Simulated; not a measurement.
RbCaBr3 (Cm) from a database of computed structures, relaxed with r2SCAN, was run in a PAW code under altered settings. All numbers are computed, without spin polarisation but where a row says otherwise.

```
CELL_PARAMETERS angstrom
4.01322 -4.01345 0.00345
4.01322 4.01345 0.00345
-0.00384 0.00000 5.67545
ATOMIC_POSITIONS crystal
Rb 0.99850 0.99850 0.99274
Ca 0.49903 0.49903 0.48690
Br 0.49945 0.99899 0.48526
Br 0.49931 0.49931 0.98655
Br 0.99899 0.49945 0.48526
```

The base run's other keys:
```yaml
kpoints:
  mp_grid: { grid: [2, 2, 2] }
hamiltonian:
  xc: hse06
scf:
  occupations: { method: fixed }
  n_extra_bands: 5
```

It takes 12 iterations with 3575 plane waves at 420 eV and 6 k points, and leaves a mean stress of +0.54 GPa. The gap over this mesh is 5.265 eV. It ran on 4 threads of Arm Neoverse N1, with other jobs on the host.

Outcomes, with energy and stress as changes against the base:
```tsv
setting	outcome	ΔF (meV/atom)	Δ mean stress (GPa)	gap on the mesh (eV)	iterations	wall time
PBE hybrid, exx coeff 0.05, unscreened	converged	–	+0.2	4.487	10	19 s
scf.occupations: fermi_dirac 0.2	converged	0.0	0.0	5.265	12	26 s
```
A dash marks a value that wasn't obtained or can't be compared. Stress is positive in compression. The base took 22 s. The base's mesh is coarse for a hybrid, so its own values aren't converged.

- PBE hybrid, exx coeff 0.05, unscreened. That is 5 % exact exchange, at all ranges, against HSE06's 25 % screened at 0.208 1/Å. The mean stress moves by +0.2 GPa and the gap on the mesh by -0.777 eV (to 4.487). Totals of different functionals aren't comparable.

Within 1 meV an atom, 0.1 GPa and 0.005 eV of the base stay: scf.occupations: fermi_dirac 0.2.

The runs are scalar-relativistic, without spin-orbit coupling.

The stress of a hybrid is loosely converged in these runs.

The meshes of the hybrids are coarse, so their gaps aren't converged to the digits shown.
